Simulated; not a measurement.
All numbers below come from DFT PBE, scalar-relativistic, plane waves, PAW. All cells share a 420 eV cutoff and Γ-centred k meshes spaced about 0.3 Å⁻¹ or finer (0.25 for metals, 2π included). No spin polarisation.

Formation energies are uncorrected and refer to the elements' standard structures at the same level.

Temperature and zero-point effects are left out. Spin–orbit coupling, which can matter for Ta, is left out.

The competitors are the elements and 4 reference phases of this chemical system (from databases or known types: Ta2Si, Ta3Si, Ta5Si3, TaSi2), relaxed at the same level; other known phases may be missing.

Question: Propose a crystal containing Ta and Si that lies within 0.1 eV/atom of the hull of database phases or under it, and is metallic.

Answer: Ta5Si, space group P4/mmm (No. 123), at -0.201 eV/atom against the elements, with no gap on its mesh. Around Ta on a site of symmetry 4mm lie 4 Si at 2.76 Å, 5 Ta at 2.77–2.85 Å, 1 Ta at 3.20 Å and 4 Ta at 3.37 Å; Ta on a second site of symmetry 4mm has 8 Ta at 2.85–2.90 Å, 1 Si at 2.94 Å and 5 Ta at 3.29–3.37 Å; around Ta on a site of symmetry 4/mmm lie 8 Ta at 2.90 Å and 6 Ta at 3.20–3.37 Å; around Si lie 8 Ta at 2.76 Å, 2 Ta at 2.94 Å and 4 Si at 3.37 Å.

```yaml
crystal:
  lattice:
    - [3.37167, 0.00000, 0.00000]
    - [0.00000, 3.37167, 0.00000]
    - [0.00000, 0.00000, 9.17216]
  atoms:
    - { symbol: Ta, position: [0.50000, 0.50000, 0.15092] }
    - { symbol: Ta, position: [0.00000, 0.00000, 0.32058] }
    - { symbol: Ta, position: [0.50000, 0.50000, 0.84908] }
    - { symbol: Ta, position: [0.00000, 0.00000, 0.67942] }
    - { symbol: Ta, position: [0.50000, 0.50000, 0.50000] }
    - { symbol: Si, position: [0.00000, 0.00000, 0.00000] }
```

The lowest competing mixture:

```
phase      space group             source  share of atoms  ΔE_f (eV/atom)
   Ta                -            element          0.3333         -0.0011
Ta3Si  P4_2/n (No. 86)  Materials Project          0.6667          -0.444
```

The lowest database cell of Ta (-0.0011) lies slightly below the reference, hence the non-zero entry.

The candidate lies 95 meV/atom above it (96 meV/atom from unrounded values). The candidate matches no cell in the subsets of the Crystallography Open Database and the Materials Project at hand. It is metastable at best. Phonons aren't part of this comparison. The answer needn't be unique; the calculation gave this one.
